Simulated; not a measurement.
An input:

Input:
```yaml
crystal:
  lattice:
    - [-1.9098064734, 1.9098064734, 9.2269994271]
    - [1.9098064734, -1.9098064734, 9.2269994271]
    - [1.9098064734, 1.9098064734, -9.2269994271]
  atoms:
    - { symbol: W, position: [0.0, 0.0, 0.0] }
    - { symbol: I, position: [0.1476362432, 0.1476362432, 0.0] }
    - { symbol: I, position: [0.8523637568, 0.8523637568, 0.0] }
    - { symbol: O, position: [0.5, 0.0, 0.5] }
    - { symbol: O, position: [0.0, 0.5, 0.5] }
kpoints:
  mp_grid: { grid: [15, 15, 15] }
  band_path:
    path:
      - [[0.0, 0.0, 0.0], [0.0, 0.0, 0.5], [0.25, 0.25, 0.25], [0.0, 0.5, 0.0], [0.0, 0.0, 0.0], [0.5, 0.5, -0.5], [0.260710204, 0.739289796, -0.260710204]]  # Γ-X-P-N-Γ-M-S
      - [[-0.260710204, 0.260710204, 0.260710204], [0.0, 0.0, 0.0]]  # S_0-Γ
      - [[0.0, 0.0, 0.5], [-0.021420408, 0.021420408, 0.5]]  # X-R
      - [[0.5, 0.5, -0.021420408], [0.5, 0.5, -0.5]]  # G-M
    npoints: 12
basis: { xc_grid: 2 }
hamiltonian:
  xc: pbe
  pseudopotentials: { kind: paw }
scf:
  n_extra_bands: 10
  convergence: { dr2_threshold: 0.0000000001 }
  occupations: { method: gaussian, width: 0.05 }
checkpoint: { write: metal.run }
output:
  forces: true
  stress: true
  eigenvalues: true
  cutoff_correction: 700 eV
  dos:
    e_range: [-15.0, 12.0]
    de: 0.05
    nscf_kmesh: { grid: [23, 23, 23] }
    projected: { site_lists: { cell: [I, O, W] } }
```

Task: How many symmetry operations and irreducible k-points will the run report?

Result: 16 operations, 288 of 3375 k-points.

Task: With a cutoff of 420 eV, how many plane waves at Γ?

Result: 2675.

It took around 6 core-minutes (rough) on shared server cores.

Space group I4/mmm. The workflow started from an entry of the Crystallography Open Database (COD); the relaxed space group is not among those it files for this formula. COD files the formula under space group No. 71, so this cell is another polymorph or a model. Its standing as an ambient phase is unchecked. The COD entry is orthorhombic (a = 3.748 Å, b = 3.905 Å), while the PBE-relaxed cell is tetragonal; whether a distortion lowers the energy is not shown. The run is not spin-polarised. No Hubbard U is applied. A crystal of weakly bound layers computed without a dispersion correction: the cell and the soft elastic constants depend strongly on that. Spin–orbit coupling is left out wherever it is not named.

Potentials: the later of the program's two PAW sets.

The program is a plane-wave DFT code.
